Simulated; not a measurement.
Relaxed-ion elastic tensor of Nb in space group P6/mmm (No. 191; Nb on 1a, Nb on 2d) in GPa (Voigt order), DFT-PBEsol with PAW potentials; density 8.65 g/cm³, 17.84 Å³ per atom.

```
 265   148  95.7   0.0   0.0   0.0
 148   265  95.7   0.0   0.0   0.0
95.7  95.7   378   0.0   0.0   0.0
 0.0   0.0   0.0  -2.4   0.0   0.0
 0.0   0.0   0.0   0.0  -2.4   0.0
 0.0   0.0   0.0   0.0   0.0  58.7
```

Is the crystal mechanically stable?

No: the smallest eigenvalue of C is -2.4 GPa.

The start of the workflow was typed in or built on a structure type; neither database checked (COD, Materials Project) lists it. It is not the phase usual at ambient conditions (space group No. 229). Symmetry was held in the PBEsol relaxation. At this level the phase is dynamically unstable (imaginary phonons). No spin polarisation was allowed. As this level gives no gap, shear constants depend on the k-mesh and smearing (Fermi–Dirac, 0.1 eV here). On the denser mesh and wider smearing of the elastic run this cell carries a stress of 0.4 GPa.

Potentials: the earlier of the program's two PAW sets. The files were generated under PBE; for other functionals the program regenerates the frozen cores, and for LDA and PBEsol the local potential too.
